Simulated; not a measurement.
Crystals of one structure type (zinc blende), relaxed and computed with PBE in a plane-wave PAW code.

```
crystal  a (Å)  gap (eV)  B₀ by P(V) fit (GPa)  ΔH_f (eV/atom)
-------  -----  --------  --------------------  --------------
GaN      4.549      1.54                   171           -0.43
GaAs     5.745      0.16                  60.2           -0.35
GaSb         …         …                     …               …
InSb     6.635      none                  36.7           -0.13
```

Problem. What belongs in the gaps?

Solution. 
- GaSb, a (Å): 6.214
- GaSb, gap (eV): none
- GaSb, B₀ by P(V) fit (GPa): 44.6
- GaSb, ΔH_f (eV/atom): -0.17

All cells were relaxed under the symmetry of their starts (and spin orders); stability against distortions was not tested throughout. Spin–orbit coupling is left out wherever it is not named.

Potentials: the earlier of the program's two PAW sets.

Formation energies count from the lowest solids of the elements computed at the same level, not from gases.
